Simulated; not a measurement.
Input:

Input:
```yaml
crystal:
  lattice:
    - [5.8141030548, 0.0, 0.0]
    - [0.0, 3.125153488, 0.0]
    - [0.0, 0.0, 5.1890481648]
  atoms:
    - { symbol: Si, position: [0.1593716721, 0.25, 0.4041139588] }
    - { symbol: Si, position: [0.3406283279, 0.75, 0.9041139588] }
    - { symbol: Si, position: [0.8406283279, 0.75, 0.5958860412] }
    - { symbol: Si, position: [0.6593716721, 0.25, 0.0958860412] }
    - { symbol: C, position: [0.8246197893, 0.25, 0.3960859168] }
    - { symbol: C, position: [0.6753802107, 0.75, 0.8960859168] }
    - { symbol: C, position: [0.1753802107, 0.75, 0.6039140832] }
    - { symbol: C, position: [0.3246197893, 0.25, 0.1039140832] }
kpoints:
  mp_grid: { grid: [5, 9, 6] }
  band_path:
    path:
      - [[0.0, 0.0, 0.0], [0.5, 0.0, 0.0], [0.5, 0.5, 0.0], [0.0, 0.5, 0.0], [0.0, 0.0, 0.0], [0.0, 0.0, 0.5], [0.5, 0.0, 0.5], [0.5, 0.5, 0.5], [0.0, 0.5, 0.5], [0.0, 0.0, 0.5]]  # Γ-X-S-Y-Γ-Z-U-R-T-Z
      - [[0.5, 0.0, 0.0], [0.5, 0.0, 0.5]]  # X-U
      - [[0.0, 0.5, 0.0], [0.0, 0.5, 0.5]]  # Y-T
      - [[0.5, 0.5, 0.0], [0.5, 0.5, 0.5]]  # S-R
      - [VBM, CBM]
    npoints: 9
basis: { xc_grid: 2 }
hamiltonian:
  xc: pbesol
  pseudopotentials: { kind: paw }
scf:
  n_extra_bands: 16
  convergence: { dr2_threshold: 0.0000000001 }
  occupations: { method: fixed }
checkpoint: { write: static.run }
output:
  forces: true
  stress: true
  eigenvalues: true
  cutoff_correction: 700 eV
  dos:
    e_range: [-15.0, 12.0]
    de: 0.05
    nscf_kmesh: { grid: [7, 13, 8] }
    projected: { site_lists: { cell: [C, Si] } }
```

Output (shortened):

```
Pseudopotential: Si, paw, valence charge 4
Pseudopotential: C, paw, valence charge 4
Functional definition: PBEsol
Crystal: 8 atoms, lattice volume = 94.285 Å³
Basis set: ecut = 420 eV, 1833 PW (Γ), exchange–correlation on 80×48×72 points (8 copies of the dense FFT grid, shifted against one another)
Bands: 32, of which v1, the nominal top of the filled ones, is band 16 counted from 1 (15 counted from 0)
Symmetry: 8 space group operations
Space group: Pnma (ITA 62), of the structure as read, at distance tolerance 4.6e-5 Å
k-points: 60 of 270
SCF iter   1: F=—  HF=-3473.143098 eV  |F-HF|=—  |Δ(HF+E_count)|=         —  Δρ=5.96e-3  dr2=3.76e-2  ethr=1.77e-3  ⟨swp⟩=4.2  Hψ=7824  notcnv=0  defer=814
preconditioner: auto → none
SCF iter   2: F=—  HF=-3473.135487 eV  |F-HF|=—  |Δ(HF+E_count)|=   7.61e-3  Δρ=2.01e-3  dr2=2.90e-3  ethr=1.18e-4  ⟨swp⟩=3.0  Hψ=3468  notcnv=0  defer=840
SCF iter   3: F=—  HF=-3473.135054 eV  |F-HF|=—  |Δ(HF+E_count)|=   4.32e-4  Δρ=8.22e-4  dr2=3.80e-4  ethr=9.07e-6  ⟨swp⟩=2.0  Hψ=2142  notcnv=0  defer=840
SCF iter   4: F=—  HF=-3473.135173 eV  |F-HF|=—  |Δ(HF+E_count)|=   1.18e-4  Δρ=1.81e-4  dr2=1.52e-5  ethr=1.19e-6  ⟨swp⟩=2.0  Hψ=2248  notcnv=0  defer=823
SCF iter   5: F=—  HF=-3473.135091 eV  |F-HF|=—  |Δ(HF+E_count)|=   8.17e-5  Δρ=1.98e-5  dr2=1.83e-7  ethr=4.76e-8  ⟨swp⟩=2.0  Hψ=2248  notcnv=0  defer=635
SCF iter   6: F=—  HF=-3473.135090 eV  |F-HF|=—  |Δ(HF+E_count)|=   6.82e-7  Δρ=2.43e-6  dr2=7.83e-9  ethr=5.73e-10  ⟨swp⟩=2.2  Hψ=2132  notcnv=0  defer=629
SCF iter   7: F=—  HF=-3473.135090 eV  |F-HF|=—  |Δ(HF+E_count)|=   1.12e-9  Δρ=7.40e-7  dr2=2.68e-10  ethr=2.45e-11  ⟨swp⟩=2.0  Hψ=2110  notcnv=0  defer=629
SCF iter   8: F=-3473.135090 eV  HF=-3473.135090 eV  |F-HF|=4.55e-12  |Δ(HF+E_count)|=  1.63e-10  Δρ=1.39e-7  dr2=8.68e-12  ethr=1.00e-12  ⟨swp⟩=11.8  Hψ=11910  notcnv=0
SCF 1 converged in 8 iterations: F = -3473.135090 eV  dr2 = 8.68e-12
NSCF: frozen V_eff on 64 k-points
NSCF: frozen V_eff on 64 k-points
NSCF: frozen V_eff on 64 k-points
NSCF: frozen V_eff on 64 k-points
NSCF: frozen V_eff on 19 k-points
NSCF: frozen V_eff on 16 k-points
NSCF: frozen V_eff on 36 k-points
NSCF: frozen V_eff on 17 k-points
NSCF: frozen V_eff on 25 k-points
NSCF: frozen V_eff on 7 k-points
NSCF: frozen V_eff on 122 k-points
NSCF: frozen V_eff on 140 k-points
SCF converged after 8 iterations
Free energy (F): -3473.135090 eV
Harris-Foulkes:  -3473.135090 eV  (|F-HF|=4.55e-12)
Internal energy: -3473.135090 eV  (E = F + TS)
E sigma→0 (E₀):  -3473.135090 eV
Estimated correction to a cutoff of 700 eV: -0.014506 eV
Fermi energy:    7.690341 eV
--- Per-component energies (eV) ---
  E_band       = 56.954831
  E_kinetic    = 540.777217
  E_local      = -622.152779  (includes V_loc(G=0)·N_el)
  E_nonlocal   = 207.673418
  E_hartree    = 201.399068
  E_xc         = -417.344664
  E_vxc        = -435.029940  (∫ρ·V_xc dr)
  E_paw        = -2377.231574  (= ΣΔE_a)
  E_vpaw       = -37.111274  (= ΣTr[D̂ρ^β])
  E_aug_tail   = 0.000053  (compensation charges beyond the density's cutoff)
  E_ewald      = -1006.466475
  E_core_change = 0.210645  (= ΣΔE_core)
  E_smearing   =  0.000000  (= −TS)
  E_closure    = 0.000000  (closes the sum)
  Σ components = -3473.135090   (vs F -3473.135090, Δ=0.00e0)
  [band-id]    e_kinetic+e_local+e_nonlocal+2·e_hartree+e_vxc+e_vpaw+e_augmentation_tail = 56.954832   (vs E_band 56.954831, Δ=1.27e-6)
--- Forces (eV/Å), atoms counted from 1 ---
  atom   1  Si     0.00036818     0.00000000     0.00042907
  atom   2  Si    -0.00036818     0.00000000     0.00042907
  atom   3  Si    -0.00036818     0.00000000    -0.00042907
  atom   4  Si     0.00036818     0.00000000    -0.00042907
  atom   5  C     -0.00186676     0.00000000     0.00047179
  atom   6  C      0.00186676     0.00000000     0.00047179
  atom   7  C      0.00186676     0.00000000    -0.00047179
  atom   8  C     -0.00186676     0.00000000    -0.00047179
  max |Σ_I F_I| component: 0.00e0 eV/Å
--- Stress (GPa, compression-positive) ---
       -0.006747       0.000000       0.000000
        0.000000       0.003642       0.000000
        0.000000       0.000000       0.006336
  P = ⅓ Tr σ = 0.0011 GPa (0.011 kbar)
--- Band table (eV; the first three rows and the last of 60) ---
  k-point 0: bands = ["-7.6207", "-5.5475", "-4.3904", "-2.5631", "0.4049", "0.6309", "2.2039", "2.4826", "3.5065", "4.0774", "5.5146", "6.3404", "6.7212", "7.1935", "7.5202", "7.6903", "10.7099", "12.1661", "12.5994", "12.7120", "13.0276", "14.5244", …
  k-point 1: bands = ["-7.5212", "-5.7591", "-4.2802", "-2.6013", "-0.3324", "1.5716", "1.7303", "2.7971", "4.1542", "4.2016", "5.3899", "6.3743", "6.4178", "7.1322", "7.1746", "7.5872", "10.6913", "11.9850", "12.7888", "12.8402", "12.9769", "14.2875", …
  k-point 2: bands = ["-7.2319", "-6.2470", "-3.9588", "-2.9189", "-0.4976", "0.6763", "3.0540", "3.6751", "4.3747", "5.0783", "5.2125", "5.5461", "6.2220", "6.6380", "6.8557", "7.3127", "10.7259", "11.5276", "12.8911", "13.2204", "13.3102", "13.7989", …
  k-point 59: bands = ["-4.4258", "-4.4258", "-3.4715", "-3.4715", "-0.3265", "-0.3265", "0.5555", "0.5555", "4.0197", "4.0197", "4.8337", "4.8337", "5.3761", "5.3761", "6.1165", "6.1165", "11.6766", "11.6766", "12.2515", "12.2515", "13.1294", "13.1294", …
```

Cost: very roughly 40 core-seconds on shared cores.

The start of the workflow was typed in or built on a structure type; neither database checked (COD, Materials Project) lists it. It is not the phase usual at ambient conditions (space group No. 186, 216). The PBEsol relaxation kept the symmetry of its start; phonons on a q-mesh show no instability.

Potentials: the later of the program's two PAW sets.

The program is a plane-wave DFT code.
